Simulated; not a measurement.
## YbC (CsCl-type structure)

Method: r²SCAN, scalar-relativistic; collinear spin; PAW, 500 eV, 12×12×12 k-mesh, Gaussian smearing of 0.05 eV; PAW files: the program's generated set soft_2.

```cif
data_structure
_symmetry_space_group_name_H-M 'Pm-3m'
_symmetry_Int_Tables_number 221
_cell_length_a 3.0224
_cell_length_b 3.0224
_cell_length_c 3.0224
_cell_angle_alpha 90.000
_cell_angle_beta 90.000
_cell_angle_gamma 90.000
_cell_volume 27.61
loop_
_atom_site_label
_atom_site_type_symbol
_atom_site_symmetry_multiplicity
_atom_site_Wyckoff_symbol
_atom_site_fract_x
_atom_site_fract_y
_atom_site_fract_z
_atom_site_occupancy
Yb1 Yb 1 a 0.00000 0.00000 0.00000 1
C1 C 1 b 0.50000 0.50000 0.50000 1
```

The start was a prototype's sites filled with these elements, not a measured cell.

Magnetic state: ferromagnetic, site spin moments Yb 0.32; C -0.13 μB.

The cell above was scaled in volume, its shape and atoms being fixed by the lattice's symmetry. Energies are counted from the cell above.

Cell and atoms are those of this level's equilibrium.

| V (Å³/atom) | ΔE (meV/atom) | P from the stress (GPa) |
| --- | --- | --- |
| 13.252 | 8.94 | 5.40 |
| 13.528 | 2.13 | 2.56 |
| 13.804 | 0.00 | 0.00 |
| 14.080 | 2.04 | -2.29 |
| 14.356 | 7.80 | -4.35 |
| 14.770 | 22.61 | -7.05 |

**Question.** Do the energies and the pressures agree? Compare −ΔE/ΔV between neighbouring points (1 meV/Å³ = 0.1602 GPa) with the mean of their pressures.

**Answer.** 
| interval (Å³/atom) | −ΔE/ΔV (GPa) | mean P (GPa) |
| --- | --- | --- |
| 13.25 to 13.53 | 4.0 | 4.0 |
| 13.53 to 13.80 | 1.2 | 1.3 |
| 13.80 to 14.08 | -1.2 | -1.1 |
| 14.08 to 14.36 | -3.3 | -3.3 |
| 14.36 to 14.77 | -5.7 | -5.7 |
They differ by 0.04 GPa at most.

**Question.** What do the two routes give for V0, B0 and B0′?

**Answer.** A third-order Birch–Murnaghan fit of the energies: V0 = 13.80 Å³/atom, B0 = 121 GPa, B0′ = 4.6. A polynomial of P in ln V, with B = −dP/d ln V at P = 0: V0 = 13.80 Å³/atom, B0 = 121 GPa, B0′ = 4.4.

B0·V0 = 121.1 GPa × 13.80 Å³ = 10.43 eV/atom sets the scale: near the minimum ΔE ≈ ½ B0 V0 x², with x = V/V0 − 1, and a pressure of 1.2 GPa squeezes the volume by about 1 %. At the ends of the curve: x = −4.0 % predicts 8.3 meV/atom and the run gives 8.9; x = +7.0 % predicts 25.7 meV/atom and the run gives 22.6. Compression costs more and expansion less than the parabola says, since the crystal stiffens as it shrinks; B0′ measures that.

Without a U the 4f levels of Yb lie too near the Fermi level, so their share of the states there, and what hangs on it, is overstated. These numbers lack spin–orbit coupling. The run wasn't fully tested for a lower electronic state. Site moments are of spin, integrated over atomic spheres. The run is a metal.

Time and hardware: 6 of the runs behind this (inputs of 2 atoms) took 20 to 29 s of wall time each (median 22 s), on 2 threads of Arm Neoverse V1. Launch command: `dft run input.yaml --threads 2 --pin off --max-ram 2662MiB --backend cpu --events-out ev --progress --plain --runs-dir out`. The hosts were shared with other jobs. The program was a development build.
